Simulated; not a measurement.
TiSi (rock salt), relaxed with PBE (plane waves, PAW): a = b = c = 5.093 Å, α = β = γ = 90.00°.

- ΔH_f (eV/atom) = -0.44
- B₀ by P(V) fit (GPa) = 114

Question: The same phase is relaxed and computed with r²SCAN in the same code. What are the cell and these values now?

Answer: a = 5.0890 Å, b = 5.0890 Å, c = 5.0890 Å, α = 90.00°, β = 90.00°, γ = 90.00°.

ΔH_f (eV/atom): -0.46
B₀ by P(V) fit (GPa): 118

Constructed cells (a structure type filled with these elements, in neither database checked): TiSi, rock salt. All cells were relaxed under the symmetry of their starts (and spin orders); stability against distortions was not tested throughout. Rows with no word on spin ran without spin polarisation.

Potentials: the later of the program's two PAW sets.

The program is a plane-wave DFT code.

Formation energies count from the lowest solids of the elements computed at the same level, not from gases.
